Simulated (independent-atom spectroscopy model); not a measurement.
Calculated: refractive index n = 1 − δ + i β from Henke atomic scattering factors, independent atoms; the tables cover 30 eV to 30 keV.

The intended calculation: Ce₆Mg₂₃As, density 3.187 g/cm³, photon energy 12398.4 eV.

**Question.** This was typed. What does the program do?

```yaml
formula: CeMg23As6
density: 3.187   # g/cm3
photon_energy: 12398.4   # eV
```

**Answer.** It runs and returns δ = 3.896e-06, β = 2.141e-07. The atom counts were typed in reverse order, CeMg₂₃As₆ for Ce₆Mg₂₃As. The sound input gives δ = 3.838e-06 and β = 2.055e-07.
